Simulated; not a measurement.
An unnamed-code run. Input:

Unnamed-code input:
```yaml
crystal:
  lattice:
    - [2.1824495628, 1.2600378426, 6.6126131843]
    - [-2.1824495628, 1.2600378426, 6.6126131843]
    - [0.0, -2.5200756851, 6.6126131843]
  atoms:
    - { symbol: Cu, position: [0.1262228005, 0.1262228005, 0.1262228005] }
    - { symbol: Cu, position: [0.8737771995, 0.8737771995, 0.8737771995] }
    - { symbol: I, position: [0.0, 0.0, 0.0] }
    - { symbol: I, position: [0.5, 0.5, 0.5] }
kpoints:
  mp_grid: { grid: [11, 11, 11] }
basis: { xc_grid: 2 }
hamiltonian:
  xc: pbesol
  pseudopotentials: { kind: paw }
scf:
  occupations: { method: gaussian, width: 0.05 }
relax:
  f_tol: 0.002
  max_steps: 60
  cell: { stress_tol: 0.008 }
output: { eigenvalues: true }
```

Output (shortened):

```
Relaxation: its limit of steps is 60 (relax.max_steps)
basis.fft_grid_basis auto: the FFT boxes are laid along the combinations [[1, 0, -1], [0, 1, -1], [0, 0, 1]] of the cell's own vectors, 4.365, 4.365 and 7.077 …
Pseudopotentials: kind: paw
Pseudopotential: Cu, paw, valence charge 19
Pseudopotential: I, paw, valence charge 17
Functional definition: PBEsol
Crystal: 4 atoms, lattice volume = 109.107 Å³
Basis set: ecut = 420 eV, 2141 PW (Γ), FFT grids on a1−a3, a2−a3, a3, exchange–correlation on 60×60×96 points (8 copies of the dense FFT grid, shifted against one another)
Bands: 44, of which v1, the nominal top of the filled ones, is band 36 counted from 1 (35 counted from 0)
Symmetry: 12 space group operations
Space group: R-3m (ITA 166), of the structure as read, at distance tolerance 4.8e-5 Å
k-points: 146 of 1331
PAW frozen core: Cu, regenerated for the run's functional, and the local potential with it
PAW frozen core: I, regenerated for the run's functional, and the local potential with it
Initial wavefunctions: pseudopotential atomic-orbital guess
Eigensolver: davidson
Functional: x = pbesol(κ = 0.804, μ = 0.12345679012345678), c = pbesol(β = 0.046)
all-band conjugate gradients solve this SCF's bands
SCF 1 converged in 9 iterations: F = -28041.538421 eV  dr2 = 3.67e-8
relax step   1: F+E_penalty+E_count = -28041.53842066 eV  Δ(F+E_penalty+E_count) = +0.000e0 eV  max|allowed force component| = 2.943e-3 eV/Å  Δτ_max = 0.0000 Å  P = -0.014 GPa  Ω = 109.107 Å³  (9 SCF iters, dr2 threshold 1.00e-7 eV, accepted)
density extrapolation: transplant  |δρ|_rms = 1.873e-2 e/Å³  SAD shift = 2.216e-3 e/Å³
Crystal: 4 atoms, lattice volume = 109.078 Å³
Initial density: handed on by an earlier stage of this run
Initial wavefunctions: those handed on with the density
SCF 2 converged in 5 iterations: F = -28041.538435 eV  dr2 = 1.54e-9
relax step   2: F+E_penalty+E_count = -28041.53843521 eV  Δ(F+E_penalty+E_count) = -1.455e-5 eV  max|allowed force component| = 4.262e-4 eV/Å  Δτ_max = 0.0003 Å  P = +0.001 GPa  Ω = 109.078 Å³  energy of the carried Pulay correction = +8.383e-6 eV  (5 SCF …
Crystal: 4 atoms, lattice volume = 109.078 Å³
Initial wavefunctions: pseudopotential atomic-orbital guess (no wavefunctions were taken with the density)
SCF 3 converged in 8 iterations: F = -28041.538428 eV  dr2 = 3.61e-13
relax step   3: F+E_penalty+E_count = -28041.53842758 eV  Δ(F+E_penalty+E_count) = +7.632e-6 eV  max|allowed force component| = 4.260e-4 eV/Å  Δτ_max = 0.0000 Å  P = +0.001 GPa  Ω = 109.078 Å³  stress off target by 5.75e-3 GPa  SCF on the basis re-selected at …
SCF converged after 8 iterations
Free energy (F): -28041.538428 eV
Harris-Foulkes:  -28041.538428 eV  (|F-HF|=7.28e-12)
Internal energy: -28041.538193 eV  (E = F + TS)
E sigma→0 (E₀):  -28041.538310 eV
Entropy (-TS):   -0.000235 eV (-0.059 meV/atom)
Fermi energy:    7.928495 eV
--- Per-component energies (eV) ---
  E_band       = -1758.646561
  E_kinetic    = 980.598750
  E_local      = -16479.705447  (includes V_loc(G=0)·N_el)
  E_nonlocal   = 632.494231
  E_hartree    = 7683.387397
  E_xc         = -427.965313
  E_vxc        = -481.927627  (∫ρ·V_xc dr)
  E_paw        = -12749.859745  (= ΣΔE_a)
  E_vpaw       = -1776.881743  (= ΣTr[D̂ρ^β])
  E_aug_tail   = 0.000511  (compensation charges beyond the density's cutoff)
  E_ewald      = -7681.725266
  E_core_change = 1.236689  (= ΣΔE_core)
  E_smearing   = -0.000235  (= −TS)
  E_closure    = 0.000000  (closes the sum)
  Σ components = -28041.538428   (vs F -28041.538428, Δ=0.00e0)
--- Forces (eV/Å), atoms counted from 1 ---
  atom   1  Cu     0.00000000     0.00000000     0.00042597
  atom   2  Cu     0.00000000     0.00000000    -0.00042597
  atom   3  I      0.00000000     0.00000000     0.00000000
  atom   4  I      0.00000000     0.00000000     0.00000000
  max |Σ_I F_I| component: 0.0 eV/Å
--- Stress (GPa, compression-positive) ---
        0.003935       0.000000       0.000000
        0.000000       0.003935       0.000000
        0.000000       0.000000      -0.005745
  P = ⅓ Tr σ = 0.0007 GPa (0.007 kbar)
  The stress holds the Pulay correction. Without it, at fixed plane waves, as pw.x and ABINIT print it: P = -0.0463 GPa
  The stress includes an estimate of the error left by incomplete SCF convergence (largest component  0.0000 GPa; it does not cover the PAW one-centre terms).
--- Band table (eV; the first three rows and the last of 146) ---
  k-point 0: bands = ["-103.9362", "-103.9356", "-61.5305", "-61.5305", "-61.5266", "-61.5266", "-61.4354", "-61.4323", "-38.5601", "-38.5601", "-38.4178", "-38.4178", "-38.3732", "-36.3423", "-36.2736", "-36.2736", "-36.1183", "-36.1183", "-6.8139", …
  k-point 1: bands = ["-103.9362", "-103.9356", "-61.5306", "-61.5305", "-61.5267", "-61.5266", "-61.4354", "-61.4324", "-38.5601", "-38.5601", "-38.4178", "-38.4178", "-38.3732", "-36.3423", "-36.2736", "-36.2736", "-36.1183", "-36.1183", "-6.7804", …
  k-point 2: bands = ["-103.9362", "-103.9357", "-61.5306", "-61.5303", "-61.5268", "-61.5265", "-61.4352", "-61.4325", "-38.5602", "-38.5600", "-38.4178", "-38.4178", "-38.3731", "-36.3422", "-36.2736", "-36.2736", "-36.1183", "-36.1182", "-6.6875", …
  k-point 145: bands = ["-103.9362", "-103.9356", "-61.5306", "-61.5305", "-61.5267", "-61.5266", "-61.4353", "-61.4325", "-38.5601", "-38.5601", "-38.4178", "-38.4178", "-38.3732", "-36.3423", "-36.2736", "-36.2736", "-36.1183", "-36.1183", "-6.7538", …
  band table: 44 of 44 bands, residual norms ≤ 1.0e-3 eV
--- Relaxed structure (2 steps of the walk, 2 accepted, 1 SCFs on fresh bases) ---
  F+E_penalty+E_count = -28041.53842758 eV   max|allowed force component| = 4.260e-4 eV/Å   (the final SCF, on the basis selected at the relaxed cell)
to start a new deck from the relaxed geometry:
  cell:  # Å, volume = 109.0783 Å³
    - [2.1825863237163277, 1.2601168015438775, 6.610053625829339]
    - [-2.1825863237163277, 1.2601168015438775, 6.610053625829339]
    - [0.0, -2.5202336030377746, 6.610053625838868]
  atoms:
    - { symbol: Cu, position: [0.12623689887206513, 0.12623689887206513, 0.12623689887206516] }
    - { symbol: Cu, position: [0.8737631011279348, 0.8737631011279348, 0.8737631011279349] }
    - { symbol: I, position: [0.0, 0.0, 0.0] }
    - { symbol: I, position: [0.49999999999999994, 0.49999999999999994, 0.5000000000000001] }
```

Cost: very roughly 110 core-seconds on shared cores.

The first step of the workflow began from a Materials Project structure, measured or hypothetical; the Crystallography Open Database copy checked does not list it. It is not the phase usual at ambient conditions (space group No. 216). The cell was relaxed with PBEsol under the symmetry of its start; whether a distortion lowers the energy is not shown. The run is not spin-polarised. Scalar-relativistic: spin–orbit coupling is off unless named, which matters more the heavier the elements.

Potentials: the later of the program's two PAW sets.

The unnamed code is a plane-wave DFT program.
